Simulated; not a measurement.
Input:

Input:
```yaml
crystal:
  lattice:
    - [-2.7710745768, 4.8238179137, 2.7614346237]
    - [2.7710745768, -4.8238179137, 2.7614346237]
    - [2.7710745768, 4.8238179137, -2.7614346237]
  atoms:
    - { symbol: S, position: [0.8825721792, 0.7901600313, 0.6727322105] }
    - { symbol: S, position: [0.3825721792, 0.7098399687, 0.0924121479] }
    - { symbol: S, position: [0.6174278208, 0.2901600313, 0.9075878521] }
    - { symbol: S, position: [0.1174278208, 0.2098399687, 0.3272677895] }
    - { symbol: Si, position: [0.75, 0.75, 0.0] }
    - { symbol: Si, position: [0.25, 0.25, 0.0] }
kpoints:
  mp_grid: { grid: [7, 7, 7] }
  band_path:
    path:
      - [[0.0, 0.0, 0.0], [0.5, -0.5, 0.5], [0.3325001284, -0.3325001284, 0.6674998716]]  # Γ-X-F_0
      - [[-0.3325001284, 0.3325001284, 0.3325001284], [0.0, 0.0, 0.0], [0.3319271276, 0.3319271276, -0.3319271276]]  # Σ_0-Γ-Λ_0
      - [[0.6680728724, -0.3319271276, 0.3319271276], [0.5, -0.5, 0.5]]  # G_0-X
      - [[0.0, 0.0, 0.0], [0.0, 0.5, 0.0], [0.25, 0.25, 0.25], [0.5, 0.0, 0.0], [0.0, 0.0, 0.0], [0.0, 0.0, 0.5], [0.25, 0.25, 0.25]]  # Γ-R-W-S-Γ-T-W
      - [VBM, CBM]
    npoints: 10
hamiltonian:
  xc: r2scan
  dispersion: d4
  pseudopotentials: { kind: paw }
scf:
  n_extra_bands: 12
  convergence: { dr2_threshold: 0.0000000001 }
  occupations: { method: fixed }
checkpoint: { write: static.run }
output:
  forces: true
  stress: true
  eigenvalues: true
  cutoff_correction: 700 eV
  dos:
    e_range: [-15.0, 12.0]
    de: 0.05
    nscf_kmesh: { grid: [11, 11, 11] }
    projected: { site_lists: { cell: [S, Si] } }
```

Output (shortened):

```
Pseudopotential: S, paw, valence charge 6
Pseudopotential: Si, paw, valence charge 4
Functional definition: r2SCAN
Crystal: 6 atoms, lattice volume = 147.650 Å³
Basis set: ecut = 500 eV, 3793 PW (Γ), exchange–correlation on 192×192×192 points (64 copies of the dense FFT grid, shifted against one another)
Bands: 28, of which v1, the nominal top of the filled ones, is band 16 counted from 1 (15 counted from 0)
Symmetry: 8 space group operations
Space group: Ibam (ITA 72), of the structure as read, at distance tolerance 5.3e-5 Å
k-points: 64 of 343
SCF iter   1: F=—  HF=-4906.483087 eV  |F-HF|=—  |Δ(HF+E_count)|=         —  Δρ=4.55e-3  dr2=4.40e-2  dr2_τ=1.04e-1  ethr=1.77e-3  ⟨swp⟩=5.0  Hψ=8312  notcnv=0  defer=630
preconditioner: auto → Resta (q_TF=auto, 2.115 Å⁻¹)
SCF iter   2: F=—  HF=-4906.541600 eV  |F-HF|=—  |Δ(HF+E_count)|=   5.85e-2  Δρ=2.81e-3  dr2=1.05e-2  dr2_τ=1.65e-4  ethr=1.37e-4  ⟨swp⟩=2.7  Hψ=3457  notcnv=0  defer=639
SCF iter   3: F=—  HF=-4906.538086 eV  |F-HF|=—  |Δ(HF+E_count)|=   3.51e-3  Δρ=4.41e-4  dr2=4.92e-4  dr2_τ=5.40e-5  ethr=3.29e-5  ⟨swp⟩=3.0  Hψ=2592  notcnv=0  defer=640
SCF iter   4: F=—  HF=-4906.538016 eV  |F-HF|=—  |Δ(HF+E_count)|=   7.00e-5  Δρ=1.31e-4  dr2=1.98e-5  dr2_τ=5.90e-7  ethr=1.54e-6  ⟨swp⟩=2.0  Hψ=2211  notcnv=0  defer=640
SCF iter   5: F=—  HF=-4906.538020 eV  |F-HF|=—  |Δ(HF+E_count)|=   4.53e-6  Δρ=3.41e-5  dr2=2.19e-6  dr2_τ=1.85e-7  ethr=6.20e-8  ⟨swp⟩=2.5  Hψ=2327  notcnv=0  defer=485
SCF iter   6: F=—  HF=-4906.538068 eV  |F-HF|=—  |Δ(HF+E_count)|=   4.71e-5  Δρ=9.28e-6  dr2=1.46e-7  dr2_τ=2.36e-9  ethr=6.85e-9  ⟨swp⟩=2.1  Hψ=2207  notcnv=0  defer=402
SCF iter   7: F=—  HF=-4906.538068 eV  |F-HF|=—  |Δ(HF+E_count)|=   1.02e-7  Δρ=1.01e-6  dr2=1.68e-9  dr2_τ=3.63e-11  ethr=4.57e-10  ⟨swp⟩=2.0  Hψ=2434  notcnv=0  defer=402
SCF iter   8: F=-4906.538068 eV  HF=-4906.538068 eV  |F-HF|=3.73e-11  |Δ(HF+E_count)|=   1.82e-9  Δρ=1.46e-7  dr2=3.23e-11  dr2_τ=1.23e-12  ethr=1.00e-12  ⟨swp⟩=15.1  Hψ=13506  notcnv=0
SCF 1 converged in 8 iterations: F = -4906.538068 eV  dr2 = 3.23e-11
NSCF: frozen V_eff on 46 k-points
NSCF: frozen V_eff on 46 k-points
NSCF: frozen V_eff on 46 k-points
NSCF: frozen V_eff on 46 k-points
NSCF: frozen V_eff on 26 k-points
NSCF: frozen V_eff on 16 k-points
NSCF: frozen V_eff on 9 k-points
NSCF: frozen V_eff on 14 k-points
NSCF: frozen V_eff on 12 k-points
NSCF: frozen V_eff on 8 k-points
NSCF: frozen V_eff on 12 k-points
NSCF: frozen V_eff on 4 k-points
NSCF: frozen V_eff on 125 k-points
NSCF: frozen V_eff on 216 k-points
SCF converged after 8 iterations
Free energy (F): -4906.538068 eV
Harris-Foulkes:  -4906.538068 eV  (|F-HF|=3.73e-11)
Internal energy: -4906.538068 eV  (E = F + TS)
E sigma→0 (E₀):  -4906.538068 eV
Estimated correction to a cutoff of 700 eV: -0.004233 eV
Fermi energy:    2.686719 eV
--- Per-component energies (eV) ---
  E_band       = -98.214785
  E_kinetic    = 513.397050
  E_local      = -843.585999  (includes V_loc(G=0)·N_el)
  E_nonlocal   = 160.836688
  E_hartree    = 277.246490
  E_xc         = -471.217591
  E_vxc        = -481.072589  (∫ρ·V_xc dr)
  E_paw        = -3476.912252  (= ΣΔE_a)
  E_vpaw       = -25.422586  (= ΣTr[D̂ρ^β])
  E_aug_tail   = 0.000012  (compensation charges beyond the density's cutoff)
  E_vtau       = 23.139686  (kinetic-family band-sum trace: ∫τ·v_τ [+ j·A + Jᵃ·Aᵃ] dr)
  E_ewald      = -1065.104645
  E_disp       = -0.605887  (pairwise vdW)
  E_core_change = -0.591933  (= ΣΔE_core)
  E_smearing   =  0.000000  (= −TS)
  E_closure    =  0.000000  (closes the sum)
  Σ components = -4906.538068   (vs F -4906.538068, Δ=0.00e0)
  [band-id]    e_kinetic+e_local+e_nonlocal+2·e_hartree+e_vxc+e_vpaw+e_augmentation_tail+e_vtau = -98.214759   (vs E_band -98.214785, Δ=2.63e-5)
--- Forces (eV/Å), atoms counted from 1 ---
  atom   1  S     -0.00123979    -0.00060791     0.00000000
  atom   2  S      0.00123979    -0.00060791     0.00000000
  atom   3  S     -0.00123979     0.00060791     0.00000000
  atom   4  S      0.00123979     0.00060791     0.00000000
  atom   5  Si     0.00000000     0.00000000     0.00000000
  atom   6  Si     0.00000000     0.00000000     0.00000000
  max |Σ_I F_I| component: 0.00e0 eV/Å
--- Stress (GPa, compression-positive) ---
        0.001457       0.000000       0.000000
        0.000000       0.001605       0.000000
        0.000000       0.000000      -0.003123
  P = ⅓ Tr σ =  0.0000 GPa ( 0.000 kbar)
--- Band table (eV; the first three rows and the last of 64) ---
  k-point 0: bands = ["-12.6730", "-10.4646", "-9.8554", "-9.7149", "-5.1210", "-3.4624", "-2.2794", "-1.4481", "-1.2609", "-0.2557", "-0.2553", "0.5938", "0.9797", "1.8450", "1.9123", "2.1228", "6.5570", "7.0722", "7.2756", "8.6554", "9.1934", "9.4819", …
  k-point 1: bands = ["-12.6486", "-10.4666", "-9.8845", "-9.7451", "-5.1253", "-3.3861", "-2.2949", "-1.4030", "-1.2741", "-0.2922", "-0.2002", "0.7356", "0.9356", "1.5582", "1.8510", "2.2572", "6.7527", "7.1464", "7.5219", "8.4505", "8.9892", "9.2427", …
  k-point 2: bands = ["-12.5912", "-10.4695", "-9.9680", "-9.7985", "-5.1345", "-3.2079", "-2.3056", "-1.4045", "-1.1873", "-0.3777", "0.0035", "0.8228", "0.9107", "1.0273", "1.7747", "2.4877", "7.2140", "7.3018", "7.9305", "8.0567", "8.6083", "9.1052", …
  k-point 63: bands = ["-12.5072", "-10.4990", "-10.0581", "-9.9057", "-5.2543", "-2.9044", "-1.9872", "-1.1048", "-0.9536", "0.2364", "0.3620", "0.4026", "0.4133", "0.6574", "1.4175", "2.4660", "6.0486", "6.9777", "7.4439", "8.1843", "8.4024", "9.1979", …
```

Cost: about 2.3 core-minutes (a rough figure) on shared cores.

The cell was relaxed with r²SCAN+D4 under the symmetry of its start.

Potentials: the later of the program's two PAW sets.

The program is a plane-wave DFT code.
